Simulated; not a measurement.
Alloying SiC with Pb

Level of theory: DFT r2SCAN, scalar-relativistic, plane waves, PAW. Run with 500 eV cutoff, 6×6×6 k-mesh, Gaussian smearing of 0.10 eV, no spin polarisation.

Starting point, cell and atoms relaxed:

```
CELL_PARAMETERS angstrom
0.00000 0.00000 -5.04834
-4.61295 -2.66329 0.00000
0.00000 5.32657 0.00000
ATOMIC_POSITIONS crystal
Si 0.50040 0.66667 0.66667
Si 0.50040 0.00000 0.33333
Si 0.50040 0.33333 0.00000
Si 0.00040 0.33333 0.33333
Si 0.00040 0.66667 0.00000
Si 0.00040 0.00000 0.66667
C 0.12460 0.66667 0.66667
C 0.12460 0.00000 0.33333
C 0.12460 0.33333 0.00000
C 0.62460 0.33333 0.33333
C 0.62460 0.66667 0.00000
C 0.62460 0.00000 0.66667
```

Pb takes some of the 6 Si sites (atoms counted from 1 in the order above); cell and atoms are relaxed within the symmetry of each ordered start. The mixing energy is per mixed site over the two end members in this structure and cell, which needn't be the stable phases, so a gain doesn't show that the mixture is stable. These are small ordered cells, not random alloys. Gaps are generalised Kohn–Sham gaps over the whole zone.

Spin-orbit coupling is left out, which matters for the bands and energies of heavy elements.

| x(Pb) | sites with Pb | ΔH_mix (meV/site) | V (Å³/atom) | excess V (%) | space group | gap (eV) |
| --- | --- | --- | --- | --- | --- | --- |
| 0.000 | none | 0.0 | 10.34 | 0.00 | P6_3mc (186) | 2.65 |
| 0.333 | 1 2 | ? | ? | ? | ? | ? |
| 0.500 | 1 2 6 | 128.5 | 13.79 | -4.59 | Cm (8) | 1.45 |
| 0.500 | 1 2 3 | 539.1 | 14.07 | -2.67 | P3m1 (156) | 0.87 |
| 0.667 | 1 3 4 6 | ? | ? | ? | ? | ? |
| 0.833 | 2 3 4 5 6 | 79.1 | 16.82 | -2.20 | P31m (157) | metal |
| 1.000 | all | 0.0 | 18.57 | 0.00 | P6_3mc (186) | metal |

Task: Fill in the row with Pb on sites 1 3 4 6.

Result: ΔH_mix 65.3 meV/site; V 15.19 Å³/atom; excess V -4.02 %; space group Cmc2_1 (36); gap 0.96 eV.

Task: Fill in the row with Pb on sites 1 2.

Result: ΔH_mix 318.8 meV/site; V 12.66 Å³/atom; excess V -3.23 %; space group P31m (157); gap 1.71 eV.

Cost: 7 runs of about 27 core-minutes in all, on Intel Xeon 6975P-C (Granite Rapids) (shared hosts).